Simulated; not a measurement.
An input:

Input:
```yaml
crystal:
  lattice:
    - [3.23973032, 4.2445374904, 0.0]
    - [-3.23973032, 4.2445374904, 0.0]
    - [-1.0293285886, 0.0, 4.5809038396]
  atoms:
    - { symbol: Sc, position: [0.6904479816, 0.6904479816, 0.0] }
    - { symbol: Sc, position: [0.3095520184, 0.3095520184, 0.0] }
    - { symbol: Si, position: [0.2261081209, 0.7738918791, 0.4073042859] }
    - { symbol: Si, position: [0.7738918791, 0.2261081209, 0.5926957141] }
    - { symbol: O, position: [0.6047511317, 0.0776052937, 0.7881255602] }
    - { symbol: O, position: [0.3952488683, 0.9223947063, 0.2118744399] }
    - { symbol: O, position: [0.0776052937, 0.6047511317, 0.2118744399] }
    - { symbol: O, position: [0.9223947063, 0.3952488683, 0.7881255602] }
    - { symbol: O, position: [0.0, 0.0, 0.5] }
    - { symbol: O, position: [0.603090609, 0.396909391, 0.2785534222] }
    - { symbol: O, position: [0.396909391, 0.603090609, 0.7214465778] }
kpoints:
  mp_grid: { grid: [6, 6, 6] }
basis: { xc_grid: 2 }
hamiltonian:
  xc: pbesol
  pseudopotentials: { kind: paw }
scf:
  occupations: { method: gaussian, width: 0.01 }
relax:
  f_tol: 0.002
  max_steps: 60
  cell: { stress_tol: 0.03 }
output: { eigenvalues: true }
```

How many symmetry operations and irreducible k-points will the run report?

4 operations, 68 of 216 k-points.

With a cutoff of 420 eV, how many plane waves at Γ?

2441.

It took very roughly 70 core-seconds on shared server cores.

Space group C2/m. The first step of the workflow began from a Materials Project structure, measured or hypothetical; the Crystallography Open Database files this formula in space group No. 12, but the cells were not matched. Its standing as an ambient phase is unchecked. The PBEsol relaxation kept the symmetry of its start; whether a distortion lowers the energy is not shown. No spin polarisation was allowed.

Potentials: the later of the program's two PAW sets.

The program is a plane-wave DFT code.
